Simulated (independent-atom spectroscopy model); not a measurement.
Simulated ion backscattering from a thin film (Rutherford cross sections with L'Ecuyer screening, mean atomic weights, no energy loss or resonances); ideal resolution, and atoms about as light as the ion give no peak. Conditions: 3 MeV ⁷Li ions, scattering angle 160°.

Q: Which composition gives this spectrum?

```
energy (keV)  relative intensity
        1114                 2.3
        2549               100.0
```

In this model the signal per atom, relative to the largest, is 0.0381 for the peak at 1114, 1.00 for the peak at 2549.

A. ErSi₂
B. ErSi
C. Er₅Si₃
D. Er₂Si₃

A: C. Assignments: 1114 Si, 2549 Er. Intensity over signal per atom gives Si 2.3/0.0381 ≈ 60, Er 100.0/1.00 ≈ 100, in the ratio 3 : 5.
